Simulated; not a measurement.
Crystals of one structure type (anti-fluorite), relaxed and computed with LDA in a plane-wave PAW code.

```tsv
crystal	a (Å)	gap (eV)	ΔH_f (eV/atom)	B₀ by P(V) fit (GPa)	electron conductivity mass (mₑ)
Li2O	4.494	4.96	-2.00	93.9	0.49
Li2S	5.567	3.12	-1.43	46.1	0.38
Na2S	6.384	2.49	-1.12	33.6	0.27
Li2Se	5.849	2.74	-1.31	38.5	0.36
```

All cells were relaxed under the symmetry of their starts (and spin orders); stability against distortions was not tested throughout. Spin–orbit coupling is left out wherever it is not named.

Potentials: the later of the program's two PAW sets.

Formation energies count from the lowest solids of the elements computed at the same level, not from gases.
